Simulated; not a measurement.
An input:

Input:
```yaml
crystal:
  lattice:
    - [3.5669988675, 0.0, 0.0]
    - [-1.7834994338, 3.0891116346, 0.0]
    - [0.0, 0.0, 3.378]
  atoms:
    - { symbol: C, position: [0.234, 0.468, 0.25] }
    - { symbol: C, position: [0.532, 0.766, 0.5833333333] }
    - { symbol: C, position: [0.234, 0.766, 0.9166666667] }
    - { symbol: C, position: [0.766, 0.532, 0.75] }
    - { symbol: C, position: [0.468, 0.234, 0.0833333333] }
    - { symbol: C, position: [0.766, 0.234, 0.4166666667] }
kpoints:
  mp_grid: { grid: [8, 8, 7] }
basis: { xc_grid: 2 }
hamiltonian:
  xc: pbe
  pseudopotentials: { paw: { folder: ./paw }, kind: paw }
scf:
  occupations: { method: gaussian, width: 0.05 }
relax:
  f_tol: 0.02
  max_steps: 150
  cell: {}
output: { eigenvalues: true }
```

### Question
How many symmetry operations and irreducible k-points will the run report?

### Answer
12 operations, 40 of 448 k-points.

### Question
With a cutoff of 420 eV, how many plane waves at Γ?

### Answer
737.

It took roughly 14 core-seconds on shared server cores.

Space group P6_122. The start of the workflow was typed in or built on a structure type; neither database checked (COD, Materials Project) lists it. It is not the phase usual at ambient conditions (space group No. 194, 227). The cell was relaxed with PBE under the symmetry of its start; whether a distortion lowers the energy is not shown.

Potentials: the earlier of the program's two PAW sets.

The program is a plane-wave DFT code.
